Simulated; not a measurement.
A run. Input:

Input:
```yaml
crystal:
  lattice:
    - [2.8322902958, 0.0, 0.0]
    - [0.0, 2.8322902958, 0.0]
    - [0.0, 0.0, 2.8322902958]
  atoms:
    - { symbol: Cr, position: [0.0, 0.0, 0.0], spin: 0.88 }
    - { symbol: Cr, position: [0.5, 0.5, 0.5], spin: -0.88 }
kpoints:
  mp_grid: { grid: [14, 14, 14] }
  band_path:
    path:
      - [[0.0, 0.0, 0.0], [0.0, 0.5, 0.0], [0.5, 0.5, 0.0], [0.0, 0.0, 0.0], [0.5, 0.5, 0.5], [0.0, 0.5, 0.0]]  # Γ-X-M-Γ-R-X
      - [[0.5, 0.5, 0.5], [0.5, 0.5, 0.0]]  # R-M
    npoints: 18
basis: { xc_grid: 2 }
hamiltonian:
  xc: pbe
  dispersion: d3bj
  pseudopotentials: { kind: paw }
magnetization: { spin_polarized: true }
scf:
  n_extra_bands: 9
  convergence: { dr2_threshold: 0.0000000001 }
  occupations: { method: gaussian, width: 0.1 }
checkpoint: { write: metal.run }
output:
  forces: true
  stress: true
  eigenvalues: true
  cutoff_correction: 700 eV
  dos:
    e_range: [-15.0, 12.0]
    de: 0.05
    nscf_kmesh: { grid: [22, 22, 22] }
    projected: { site_lists: { cell: [Cr] } }
```

Output (shortened):

```
Pseudopotential: Cr, paw, valence charge 14
Functional definition: PBE
Crystal: 2 atoms, lattice volume = 22.720 Å³
Basis set: ecut = 420 eV, 461 PW (Γ), exchange–correlation on 40×40×40 points (8 copies of the dense FFT grid, shifted against one another)
Bands: 23, of which v1, the nominal top of the filled ones, is band 14 counted from 1 (13 counted from 0)
Symmetry: 48 space group operations
Space group: Pm-3m (ITA 221), of the structure as read, at distance tolerance 2.8e-5 Å
k-points: 120 of 2744
Starting moments: Σ|m| = 1.76 μB on 2 of 2 sites
Starting magnetic order: antiferromagnet; a translation exchanges its spin sublattices: spin-degenerate at every k-point
spin-down is spin-up translated by (0.5, 0.5, 0.5) …
SCF iter   1: F=—  HF=-6761.811213 eV  |F-HF|=—  |Δ(HF+E_count)|=         —  Δρ=1.38e-1 (↑1.38e-1 ↓1.38e-1)  dr2=1.14e1  dr2_m=7.38e-1  M=0.000 μB ∫|m|=0.257 μB  β_m=0.30  ethr=3.10e-3  ⟨swp⟩=4.5  Hψ=9726  notcnv=0  defer=5
Mixer restart at iter 1: flushing history
preconditioner: auto → none
SCF iter   2: F=—  HF=-6757.859512 eV  |F-HF|=—  |Δ(HF+E_count)|=    3.95e0  Δρ=7.63e-2 (↑7.63e-2 ↓7.63e-2)  dr2=3.53e0  dr2_m=2.61e-1  M=0.000 μB ∫|m|=0.375 μB  β_m=0.46  ethr=3.10e-3  ⟨swp⟩=2.1  Hψ=5917  notcnv=0  defer=350
SCF iter   3: F=—  HF=-6756.443680 eV  |F-HF|=—  |Δ(HF+E_count)|=    1.42e0  Δρ=1.53e-2 (↑1.53e-2 ↓1.53e-2)  dr2=5.04e-2  dr2_m=9.28e-3  M=0.000 μB ∫|m|=0.729 μB  β_m=0.62  ethr=3.10e-3  ⟨swp⟩=2.3  Hψ=5103  notcnv=0  defer=358
SCF iter   4: F=—  HF=-6756.476480 eV  |F-HF|=—  |Δ(HF+E_count)|=   3.28e-2  Δρ=1.05e-2 (↑1.05e-2 ↓1.05e-2)  dr2=8.15e-3  dr2_m=1.89e-2  M=0.000 μB ∫|m|=0.943 μB  β_m=0.81  ethr=1.80e-4  ⟨swp⟩=2.0  Hψ=5772  notcnv=0  defer=384
SCF iter   5: F=—  HF=-6756.492441 eV  |F-HF|=—  |Δ(HF+E_count)|=         —  Δρ=1.12e-2 (↑1.12e-2 ↓1.12e-2)  dr2=4.25e-3  dr2_m=2.47e-2  M=0.000 μB ∫|m|=1.206 μB  β_m=0.81  ethr=2.91e-5  ⟨swp⟩=2.0  Hψ=4176  notcnv=0  defer=384
Mixer restart at iter 5: flushing history
SCF iter   6: F=—  HF=-6756.492246 eV  |F-HF|=—  |Δ(HF+E_count)|=   1.95e-4  Δρ=5.95e-3 (↑5.95e-3 ↓5.95e-3)  dr2=7.83e-3  dr2_m=4.74e-3  M=0.000 μB ∫|m|=1.264 μB  β_m=0.90  ethr=1.52e-5  ⟨swp⟩=2.0  Hψ=5168  notcnv=0  defer=384
SCF iter   7: F=—  HF=-6756.503444 eV  |F-HF|=—  |Δ(HF+E_count)|=         —  Δρ=1.30e-2 (↑1.30e-2 ↓1.30e-2)  dr2=2.46e-2  dr2_m=2.71e-2  M=0.000 μB ∫|m|=1.481 μB  β_m=0.90  ethr=1.52e-5  ⟨swp⟩=2.0  Hψ=5172  notcnv=0  defer=382
Mixer restart at iter 7: flushing history
SCF iter   8: F=—  HF=-6756.517741 eV  |F-HF|=—  |Δ(HF+E_count)|=   1.43e-2  Δρ=1.13e-2 (↑1.13e-2 ↓1.13e-2)  dr2=6.94e-2  dr2_m=3.75e-3  M=0.000 μB ∫|m|=1.384 μB  β_m=0.69  ethr=1.52e-5  ⟨swp⟩=2.4  Hψ=5643  notcnv=0  defer=385
SCF iter  14: F=-6756.490509 eV  HF=-6756.490510 eV  |F-HF|=2.10e-7  |Δ(HF+E_count)|=   8.18e-8  Δρ=2.27e-5 (↑2.27e-5 ↓2.27e-5)  dr2=1.97e-7  dr2_m=4.34e-8  M=0.000 μB ∫|m|=1.665 μB  β_m=0.80  ethr=4.87e-11  ⟨swp⟩=2.0  Hψ=4459  notcnv=0  defer=385
SCF iter  15: F=-6756.490510 eV  HF=-6756.490510 eV  |F-HF|=1.70e-8  |Δ(HF+E_count)|=   7.64e-8  Δρ=5.99e-6 (↑5.99e-6 ↓5.99e-6)  dr2=1.79e-8  dr2_m=1.50e-9  M=0.000 μB ∫|m|=1.666 μB  β_m=0.69  ethr=4.87e-11  ⟨swp⟩=2.0  Hψ=4457  notcnv=0  defer=385
SCF iter  16: F=-6756.490510 eV  HF=-6756.490510 eV  |F-HF|=8.96e-10  |Δ(HF+E_count)|=   5.15e-9  Δρ=1.94e-6 (↑1.94e-6 ↓1.94e-6)  dr2=9.94e-10  dr2_m=4.58e-10  M=0.000 μB ∫|m|=1.665 μB  β_m=0.85  ethr=4.87e-11  ⟨swp⟩=2.4  Hψ=3769  notcnv=0  defer=385
SCF iter  17: F=-6756.490510 eV  HF=-6756.490510 eV  |F-HF|=2.73e-12  |Δ(HF+E_count)|=  2.96e-10  Δρ=2.04e-7 (↑2.04e-7 ↓2.04e-7)  dr2=5.23e-12  dr2_m=7.11e-12  M=0.000 μB ∫|m|=1.665 μB  β_m=0.92  ethr=3.55e-12  ⟨swp⟩=2.9  Hψ=4381  notcnv=0  defer=385
SCF iter  18: F=-6756.490510 eV  HF=-6756.490510 eV  |F-HF|=1.82e-12  |Δ(HF+E_count)|=  2.73e-12  Δρ=4.65e-8 (↑4.65e-8 ↓4.65e-8)  dr2=4.21e-13  dr2_m=3.33e-13  M=0.000 μB ∫|m|=1.665 μB  ethr=1.00e-12  ⟨swp⟩=6.1  Hψ=10875  notcnv=0
SCF 1 converged in 18 iterations: F = -6756.490510 eV  dr2 = 4.21e-13
NSCF: frozen V_eff on 110 k-points
spin-down is spin-up translated by (0.5, 0.5, 0.5) …
NSCF: frozen V_eff on 364 k-points
spin-down is spin-up translated by (0.5, 0.5, 0.5) …
SCF converged after 18 iterations
Magnetization: 0.0000 μB (14.0000 up, 14.0000 down)
Absolute magnetization: 1.6654 μB (∫|ρ↑−ρ↓|)
Spin contamination: 0.2972 ħ² per cell (⟨S²⟩ above its minimum at these occupations)
Per-site moments (μB) at R_I (Å): [(0.7766177413552622, 1.0117945806601638), (-0.7766177413552622, 1.0117945806601638)]
Free energy (F): -6756.490510 eV
Harris-Foulkes:  -6756.490510 eV  (|F-HF|=1.82e-12)
Internal energy: -6756.486783 eV  (E = F + TS)
E sigma→0 (E₀):  -6756.488646 eV
Entropy (-TS):   -0.003727 eV (-1.863 meV/atom)
Estimated correction to a cutoff of 700 eV: -0.006978 eV
Fermi energy:    19.780273 eV
--- Per-component energies (eV) ---
  E_band       = -277.726648
  E_kinetic    = 688.214648
  E_local      = -2321.682863  (includes V_loc(G=0)·N_el)
  E_nonlocal   = 157.614202
  E_hartree    = 1017.940706
  E_xc         = -280.961842
  E_vxc        = -358.539403  (∫ρ·V_xc dr)
  E_paw        = -2390.168663  (= ΣΔE_a)
  E_vpaw       = -479.215560  (= ΣTr[D̂ρ^β])
  E_aug_tail   = 0.000875  (compensation charges beyond the density's cutoff)
  E_ewald      = -3626.436042
  E_disp       = -1.007804  (pairwise vdW)
  E_smearing   = -0.003727  (= −TS)
  E_closure    =  0.000000  (closes the sum)
  Σ components = -6756.490510   (vs F -6756.490510, Δ=0.00e0)
  [band-id]    e_kinetic+e_local+e_nonlocal+2·e_hartree+e_vxc+e_vpaw+e_augmentation_tail = -277.726689   (vs E_band -277.726648, Δ=-4.11e-5)
--- Forces (eV/Å), atoms counted from 1 ---
  atom   1  Cr     0.00000000     0.00000000     0.00000000
  atom   2  Cr     0.00000000     0.00000000     0.00000000
  max |Σ_I F_I| component: 0.0 eV/Å
--- Stress (GPa, compression-positive) ---
        0.021081       0.000000       0.000000
        0.000000       0.021081       0.000000
        0.000000       0.000000       0.021081
  P = ⅓ Tr σ = 0.0211 GPa (0.211 kbar)
--- Band table (eV; the first three rows and the last of 240) ---
  k-point 0 ↑: bands = ["-52.2858", "-51.3656", "-23.6296", "-23.6296", "-23.6296", "-22.5662", "-22.5662", "-22.5662", "11.8701", "15.4005", "15.4005", "18.8868", "18.8868", "18.8868", "21.0645", "21.0645", "22.4618", "22.4618", "22.4618", "30.5573", …
  k-point 1 ↑: bands = ["-52.2831", "-51.3667", "-23.6334", "-23.6239", "-23.6239", "-22.5809", "-22.5709", "-22.5709", "11.9843", "15.4599", "15.4674", "18.8798", "18.8798", "18.9246", "20.9822", "21.0959", "22.3090", "22.3090", "22.4147", "30.0058", …
  k-point 2 ↑: bands = ["-52.2755", "-51.3698", "-23.6436", "-23.6077", "-23.6077", "-22.6222", "-22.5844", "-22.5844", "12.3198", "15.6363", "15.6535", "18.8644", "18.8644", "19.0364", "20.7411", "21.1864", "21.9107", "21.9107", "22.2772", "28.7132", …
  k-point 119 ↓: bands = ["-52.1937", "-51.3527", "-23.6593", "-23.6593", "-23.6593", "-22.8366", "-22.8366", "-22.8366", "17.2080", "17.2080", "17.2080", "17.7328", "17.7328", "17.7328", "21.1440", "21.1440", "21.8050", "21.8050", "30.1727", "30.1727", …
```

Cost: very roughly 23 core-seconds on shared cores.

Space group Im-3m (bcc (W type)). The PBE+D3(BJ) relaxation kept the symmetry of its start, as lowered by the spin order. The final state is antiferromagnetic, chosen from 3 collinear starts compared on coarse meshes (ties went to the first, and starts can fall back to one state), not a proven ground state. Textbook magnetic order: a spin-density-wave antiferromagnet. The pairwise dispersion correction was not fitted to metals. Point labels and valley counts follow the cell and symmetry of the run, lower than the named group.

Potentials: the later of the program's two PAW sets.

The program is a plane-wave DFT code.
